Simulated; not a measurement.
**TlPbF$_{3}$: settings compared**

Run with:

```bash
dft run input.yaml --threads 1 --pin off --max-ram 2560MiB --backend cpu --events-out ev --progress --plain --runs-dir out
```

Input:

```yaml
crystal:
  lattice:
    - [4.497095, 0.0, 0.0]
    - [0.0, 4.497095, 0.0]
    - [0.0, 0.0, 4.497095]
  atoms:
    - { symbol: Tl, position: [0.5, 0.5, 0.5] }
    - { symbol: F, position: [0.5, 0.0, 0.0] }
    - { symbol: F, position: [0.0, 0.5, 0.0] }
    - { symbol: F, position: [0.0, 0.0, 0.5] }
    - { symbol: Pb, position: [0.0, 0.0, 0.0] }
  symmetry: { tolerance: 0.0003 }
kpoints:
  mp_grid: { grid: [4, 4, 4], shift: [0, 0, 0] }
magnetization:
  spin_polarized: false
scf:
  occupations: { method: cold, width: 0.12 }
hamiltonian:
  pseudopotentials: { kind: paw }
  xc: lda
basis:
  ecutwfc: 420
output:
  forces: true
  stress: true
  eigenvalues: true
relax:
  max_steps: 40
  cell: {}
```

Origin of the cell: a known structure type with other elements, at an estimated volume, so it need not be a known compound.

Output of this run (shortened):

```
Pseudopotentials: kind: paw
Pseudopotential: Tl, paw, valence charge 13, recommended cutoff 420 eV (normal), Tl.paw
Pseudopotential: F, paw, valence charge 7, recommended cutoff 420 eV (normal), F.paw
Pseudopotential: Pb, paw, valence charge 14, recommended cutoff 420 eV (normal), Pb.paw
Functional definition: SPW92
  exchange = slater_x
  correlation = pw_c
Crystal: 5 atoms, lattice volume = 90.949 Å³
Basis set: ecut = 420 eV, 1791 PW (Γ)
Bands: 29, of which v1, the nominal top of the filled ones, is band 24 counted from 1 (23 counted from 0)
Symmetry: 48 space group operations
Space group: Pm-3m (ITA 221), of the structure as read, at distance tolerance 1.3e-3 Å
k-points: 10 of 64
[… 8 lines left out …]
Initial density: superposition of atomic densities (neutral atoms: chi_scale 0, normalization atom), corrected by the library's trained network
Functional: x = slater, c = lda
SCF iter   1: F=—  HF=-25131.065845 eV  Δρ=1.60e-2  dr2=1.75e-1
SCF iter   2: F=—  HF=-25131.015439 eV  S|Δr|=   9.34e-3  Δρ=5.47e-3  dr2=1.13e-2  defer=5
SCF iter   3: F=—  HF=-25131.006859 eV  S|Δr|=   7.50e-3  Δρ=1.96e-3  dr2=2.47e-3  defer=5
SCF iter   4: F=—  HF=-25131.002895 eV  S|Δr|=   4.13e-3  Δρ=4.13e-4  dr2=1.79e-4  defer=5
SCF iter   5: F=—  HF=-25131.001180 eV  S|Δr|=   2.29e-3  Δρ=6.38e-5  dr2=5.82e-6  defer=5
SCF iter   6: F=—  HF=-25131.000876 eV  S|Δr|=   4.35e-4  Δρ=1.14e-5  dr2=2.46e-7  defer=5
SCF iter   7: F=—  HF=-25131.000797 eV  S|Δr|=   1.09e-4  Δρ=2.82e-6  dr2=9.22e-9
SCF iter   8: F=-25131.000791 eV  HF=-25131.000791 eV  S|Δr|=   8.53e-6  Δρ=9.33e-7  dr2=5.39e-10
SCF iter   9: F=—  HF=-25131.018004 eV  Δρ=7.12e-5  dr2=2.86e-6
SCF iter  10: F=—  HF=-25131.018005 eV  S|Δr|=   1.35e-7  Δρ=8.89e-5  dr2=4.16e-6
SCF iter  11: F=-25131.018004 eV  HF=-25131.018004 eV  S|Δr|=   4.47e-8  Δρ=8.42e-6  dr2=6.58e-8
relax step   1: F+E_penalty+E_count = -25131.018004 eV  Δ(F+E_penalty+E_count) = +0.000e0 eV  max|allowed force component| = 0.0 eV/Å  Δτ_max = 0.0000 Å  P = +8.380 GPa  Ω = 90.949 Å³  (11 SC […]
relax step   2: F+E_penalty+E_count = -25131.188767 eV  Δ(F+E_penalty+E_count) = -1.708e-1 eV  max|allowed force component| = 0.0 eV/Å  Δτ_max = 0.0000 Å  P = -2.164 GPa  Ω = 103.989 Å³  ener […]
relax step   3: F+E_penalty+E_count = -25131.220649 eV  Δ(F+E_penalty+E_count) = -3.188e-2 eV  max|allowed force component| = 0.0 eV/Å  Δτ_max = 0.0000 Å  P = -0.220 GPa  Ω = 101.018 Å³  ener […]
relax step   4: F+E_penalty+E_count = -25131.221924 eV  Δ(F+E_penalty+E_count) = -1.275e-3 eV  max|allowed force component| = 0.0 eV/Å  Δτ_max = 0.0000 Å  P = +0.006 GPa  Ω = 100.691 Å³  ener […]
relax step   5: F+E_penalty+E_count = -25131.281724 eV  Δ(F+E_penalty+E_count) = -5.980e-2 eV  max|allowed force component| = 0.0 eV/Å  Δτ_max = 0.0000 Å  P = +0.946 GPa  Ω = 100.691 Å³  stress off target by 9.46e-1 GPa […]
relax step   6: F+E_penalty+E_count = -25131.281747 eV  Δ(F+E_penalty+E_count) = -2.260e-5 eV  max|allowed force component| = 0.0 eV/Å  Δτ_max = 0.0000 Å  P = +0.164 GPa  Ω = 102.057 Å³  ener […]
relax step   7: F+E_penalty+E_count = -25131.280847 eV  Δ(F+E_penalty+E_count) = +8.996e-4 eV  max|allowed force component| = 0.0 eV/Å  Δτ_max = 0.0000 Å  P = +0.004 GPa  Ω = 102.348 Å³  ener […]
relax step   8: F+E_penalty+E_count = -25131.286300 eV  Δ(F+E_penalty+E_count) = -5.453e-3 eV  max|allowed force component| = 0.0 eV/Å  Δτ_max = 0.0000 Å  P = +0.031 GPa  Ω = 102.348 Å³  stress off target by 3.14e-2 GPa […]
SCF 8 converged in 5 iterations: F = -25131.286300 eV  dr2 = 1.46e-11
basis re-selected at this cell: Δ(F+E_penalty+E_count) = -5.453e-3 eV, ΔP = +0.027 GPa vs the last step (what re-selecting the basis moved, of the pressure what is left beyond the Pulay corre […]
SCF converged after 5 iterations
Stability not checked: this state was not tested for a lower state beside it, because cold or Methfessel-Paxton smearing, or corrected tetrahedra, fill the levels in a way that the test cannot read (fill_not_monotonic; […]
Free energy (F): -25131.286300 eV
F+E_penalty+E_count: -25131.286300 eV  (lagrangian_ev)
Harris-Foulkes:  -25131.286300 eV  (|F-HF|=7.28e-12)
Internal energy: -25131.286300 eV  (E = F + TS)
E sigma→0 (E₀):  -25131.286300 eV
Fermi energy:    6.964265 eV
--- Per-component energies (eV) ---
  E_band       = -224.689077
  E_kinetic    = 1232.700796
  E_local      = -4087.615256  (includes V_loc(G=0)·N_el)
  E_nonlocal   = 904.158796
  E_hartree    = 1553.809312
  E_xc         = -682.071300
  E_vxc        = -579.004824  (∫ρ·V_xc dr)
  E_paw        = -20527.118845  (= ΣΔE_a)
  E_vpaw       = -802.553188  (= ΣTr[D̂ρ^β])
  E_aug_tail   = 0.006082  (compensation charges beyond the density's cutoff)
  E_ewald      = -3525.276365
  E_core_change = 0.120481  (= ΣΔE_core)
  E_smearing   = 0.000000  (= −TS)
  E_count      = -0.000000  (occupations off the electron count; not in F)
  Σ components = -25131.286300   (vs F -25131.286300, Δ=0.00e0)
--- Forces (eV/Å), atoms counted from 1 ---
  atom   1  Tl    -0.000000     0.000000    -0.000000
  atom   2  F     -0.000000    -0.000000     0.000000
  atom   3  F     -0.000000     0.000000    -0.000000
  atom   4  F     -0.000000     0.000000     0.000000
  atom   5  Pb    -0.000000    -0.000000    -0.000000
  max |Σ_I F_I| component: 0.0 eV/Å
--- Stress (GPa, compression-positive) ---
        0.031422       0.000000      -0.000000
        0.000000       0.031422      -0.000000
       -0.000000      -0.000000       0.031422
  P = ⅓ Tr σ = 0.0314 GPa (0.314 kbar)
--- Relaxed structure (6 steps of the walk, 6 accepted, 2 SCFs on fresh bases) ---
  F+E_penalty+E_count = -25131.286300 eV   max|allowed force component| = 0.0 eV/Å   (the final SCF, on the basis selected at the relaxed cell)
  beside F it holds: electron-count term
  cell:  # Å, volume = 102.3478 Å³
    - [4.677633, 0.0, 0.0]
    - [0.0, 4.677633, 0.0]
    - [0.0, 0.0, 4.677633]
  atoms:
    - { symbol: Tl, position: [0.5, 0.5, 0.5] }
    - { symbol: F, position: [0.5, 0.0, 0.0] }
    - { symbol: F, position: [0.0, 0.5, 0.0] }
    - { symbol: F, position: [0.0, 0.0, 0.5] }
    - { symbol: Pb, position: [0.0, 0.0, 0.0] }
```

The same input was run again with these changes:

1. `accuracy` default → low
2. `scf.occupations.method` cold → gaussian; `scf.occupations.width` 0.12 → 0.15
3. `hamiltonian.dispersion` default → d3bjatm; `hamiltonian.xc` lda → revpbe
4. `relax.max_displacement` default → 5.0; `scf.max_iter` default → 100

| run | end | SCF iterations | volume (Å³/atom) | max force component (eV/Å) | moment (μB) | ΔE(σ→0) (meV/atom) |
| --- | --- | --- | --- | --- | --- | --- |
| base | converged | 51 | 20.47 | 0.000 | – | 0 |
| 1 | converged | 51 | 20.47 | 0.000 | – | 0.00 |
| 2 | converged | 47 | 20.47 | 0.000 | – | 0.00 |
| 3 | converged | 53 | 22.80 | 0.000 | – | – |
| 4 | converged | 51 | 20.47 | 0.000 | – | 0.00 |

Energies are compared only where functional, datasets, charge and starting cell are the same.

Caveats of the base run: no spin-orbit coupling, though heavy elements are present; the relaxation held the start's symmetry, so the end may be a saddle point.

Run 3: forces of this functional can be a tenth off on datasets made under PBE; the relaxed geometry lies near a switch of the dispersion coefficients.

Time of the base run: 27 s on 1 thread of AMD EPYC 7R43 64-Core Processor (Zen 3), with other jobs on the host, peak memory 0.38 GiB, from the program's own first density.
